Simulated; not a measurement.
**Data sheet: Nb4N3 (DFT)**

Nb₄N₃:
```yaml
crystal:
  lattice:
    - [-2.18100, 2.18100, 4.28992]
    - [2.18100, -2.18100, 4.28992]
    - [2.18100, 2.18100, -4.28992]
  atoms:
    - { symbol: Nb, position: [0.00000, 0.50000, 0.50000] }
    - { symbol: Nb, position: [0.50000, 0.00000, 0.50000] }
    - { symbol: Nb, position: [0.74693, 0.74693, 0.00000] }
    - { symbol: Nb, position: [0.25307, 0.25307, 0.00000] }
    - { symbol: N, position: [0.25000, 0.75000, 0.50000] }
    - { symbol: N, position: [0.75000, 0.25000, 0.50000] }
    - { symbol: N, position: [0.00000, 0.00000, 0.00000] }
```

Space group I4/mmm (No. 139); conventional cell a = 4.362 Å, b = 4.362 Å, c = 8.580 Å, α = 90.00°, β = 90.00°, γ = 90.00°.

Method: the unnamed program at the PBEsol level (PAW). The cell and atoms are relaxed at this level. Other levels are named where they apply.

**Cell and energy**

```
Quantity                                                       Value
-----------------------------------------------------  -------------
Volume per atom                                             11.66 Å³
Density                                                   8.42 g/cm³
Formation energy from the elements (no fitted shifts)  -1.16 eV/atom
```

**Electronic structure**

```
Quantity                                                                     Value
------------------------------------  --------------------------------------------
Electronic character                                             metallic (no gap)
Density of states at the Fermi level  0.40 states/eV per atom (mean over ±0.08 eV)
Gap with spin–orbit coupling                                       none (metallic)
```

**Mechanics**

```
Property                                                                                                 Value
--------------------------------------------  ----------------------------------------------------------------
Bulk modulus (Birch–Murnaghan fit)                                                                   3030 kbar
Pressure derivative B′                                                                                     4.4
Elastic constants (relaxed ions, GPa)         C11 = 671, C12 = 106, C13 = 139, C33 = 623, C44 = 102, C66 = 124
Mechanical stability                                                    stable (all eigenvalues of C positive)
Hill bulk and shear moduli                                                                     304 and 156 GPa
Young's modulus                                                                                        400 GPa
Poisson's ratio                                                                                           0.28
Debye temperature from the elastic constants                                                             631 K
```

**Phonons**

```
Property                                       Result
-----------------------------  ----------------------
Highest zone-centre frequency                76.7 meV
Zone-centre stability          no imaginary mode at Γ
```

The first step of the workflow began from a Materials Project structure, measured or hypothetical; the Crystallography Open Database copy checked does not list it. Whether it is the stable phase at ambient conditions was not checked. The PBEsol relaxation kept the symmetry of its start. The run is not spin-polarised. With an odd number of electrons in the cell and no spin polarisation, the count alone makes it a metal. As this level gives no gap, shear constants depend on the k-mesh and smearing (Fermi–Dirac, 0.1 eV here). As this level gives no gap, phonon frequencies hold no LO–TO term and depend on the k-mesh and smearing (Fermi–Dirac, 0.1 eV here). The references are the lowest solids computed at this level, not always the standard phases (solids in place of the gases). Scalar-relativistic: spin–orbit coupling is off unless named, which matters more the heavier the elements.

Potentials: the later of the program's two PAW sets.
